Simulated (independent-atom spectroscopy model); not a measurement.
Simulated: specular X-ray reflectivity by Parratt recursion with Névot-Croce roughness and Henke factors; no beam divergence or background; θ is the grazing angle of incidence, not 2θ. Photon energy 8047.8 eV (λ = 1.5406 Å).

**Question.** A film of GaN lies on Si (density 2.33 g/cm³, roughness 0.67 nm). What thickness, density and surface roughness give this curve?

(θ (°), log₁₀ R): (0.090, -0.01), (0.130, -0.01), (0.170, -0.01), (0.210, -0.02), (0.250, -0.02), (0.290, -0.04), (0.330, -0.12), (0.370, -0.79), (0.410, -1.20), (0.450, -1.06), (0.490, -1.62), (0.530, -2.36), (0.570, -1.78), (0.610, -1.79), (0.650, -2.24), (0.690, -2.95), (0.730, -2.45), (0.770, -2.29), (0.810, -2.52), (0.850, -3.12), (0.890, -3.18), (0.930, -2.80), (0.970, -2.79), (1.010, -3.10), (1.050, -3.63), (1.090, -3.42), (1.130, -3.17), (1.170, -3.23), (1.210, -3.56), (1.250, -3.93), (1.290, -3.68), (1.330, -3.52), (1.370, -3.61), (1.410, -3.93), (1.450, -4.16), (1.490, -3.95), (1.530, -3.84), (1.570, -3.95), (1.610, -4.24), (1.650, -4.38)

**Answer.** The curve was made with thickness 22 nm, density 6.03 g/cm³ and roughness 0.31 nm. In a fit the fringe spacing fixes the thickness, the fringe contrast, and the critical angle where the film's is the higher one, the density, and the decay at high angle the roughness. Three successive clear minima on this grid, from 1.05° to 1.45°, give λ/(2Δsin θ) ≈ 22 nm without a refraction correction.
